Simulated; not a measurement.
The computed numbers are results of PBEsol, scalar-relativistic (no spin polarisation) in a plane-wave PAW code at 420 eV, Γ-centred 10×10×10 mesh, 0.05 eV Gaussian smearing; PAW files: the program's generated set soft_2.

The calculation on X2CN, where X is one element, gave:

```json
{
  "Space group": "R-3m (No. 166)",
  "Conventional cell": "a = 3.712 Å, b = 3.712 Å, c = 18.008 Å, α = 90.00°, β = 90.00°, γ = 120.00°",
  "Volume": "17.91 Å³/atom",
  "Band gap": "zero (metallic)",
  "Density of states at the Fermi level": "0.34 states/(eV·atom)",
  "f electrons (orthogonalised atomic orbitals)": "X 0.57",
  "Formation energy from the elements (0 K, uncorrected)": "-0.98 eV/atom"
}
```

Sites: C on 3a, N on 3b, X on 6c.

Question: Which element is X?
A. Pa
B. Ac
C. Ra
D. Th

Answer: D. X is Th, so the compound is Th2CN.

The chain of runs began from a structure of the Materials Project database, expanded in volume; all values here are this work's own. Such entries can be computed or ordered models and not known phases.

No spin–orbit coupling, a notable omission for heavy elements. The cell is a metal with an odd number of electrons, and spin polarisation wasn't tried.

Run time: a run of the PBEsol single point behind this (4 atoms in its input) took 24 s of wall time on 4 threads (processor not recorded). Command: `dft run input.yaml --threads 4 --pin off --max-ram 4096MiB --backend cpu --events-out ev --progress --plain --runs-dir out`. The program was a development build.
